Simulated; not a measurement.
The computed numbers are results of PBEsol, scalar-relativistic (no spin polarisation) in a plane-wave PAW code at 600 eV, 6×6×6 k-mesh, Gaussian smearing of 0.05 eV. The datasets are the program's generated set soft_2.

A crystal of composition XAs, relaxed at this level of theory, gives this pattern between 10° and 80°.

Cu Kα1 powder pattern (kinematic, no thermal factors).
2θ (°) (relative intensity): 16.37 (14), 22.54 (100), 23.24 (19), 31.06 (5), 33.10 (36), 35.30 (4), 37.14 (4), 39.15 (46), 40.41 (46), 46.02 (7), 47.51 (13), 49.17 (3), 50.44 (12), 53.19 (11), 53.53 (4), 57.85 (4), 61.66 (14), 63.19 (23), 64.09 (12), 64.75 (3), 69.45 (4), 69.79 (2), 70.77 (1), 71.79 (5), 74.06 (8), 74.67 (7), 78.01 (2), 79.12 (6)

Problem. Which lattice and cell does the pattern come from?

Solution. Tetragonal, space group P4_2/mmc (No. 131), a = 5.409 Å, b = 5.409 Å, c = 5.755 Å, α = 90.00°, β = 90.00°, γ = 90.00°. The line positions fix the lattice at most, not the space group, and lines under 1 % of the strongest aren't listed; this is the group of the computed cell.

The calculation on XAs, where X is one element, gave:

```yaml
Band_gap: zero (metallic)
Density_of_states_at_the_Fermi_level: 0.50 states/(eV·atom)
f_electrons_orthogonalised_atomic_orbitals: X 0.35
Formation_energy_from_the_elements_0_K_uncorrected: -0.50 eV/atom
Bulk_modulus_Birch–Murnaghan: 42 GPa
Pressure_derivative_B0′: 4.1
```

Sites: X on 2c, As on 2e.

Problem. Which element is X?
A. Fr
B. Th
C. Ac
D. Pa

Solution. C. X is Ac, so the compound is AcAs.

This is a trial structure made by placing the elements on a prototype's sites, so it needn't be the stable form.

No spin–orbit coupling, a notable omission for heavy elements.

Wall-clock times with 4 atoms in the input, where recorded: PBEsol fixed-volume relaxation (4 runs), 13 to 20 s each; PBEsol single point, 25 s. They ran on 4 threads of Intel Xeon Platinum 8375C (Ice Lake). Launch command: `dft run input.yaml --threads 4 --pin off --max-ram 4096MiB --backend cpu --events-out ev --progress --plain --runs-dir out`. The times give a sense of scale, and aren't a controlled comparison. The hosts were shared with other jobs. The program was a development build.
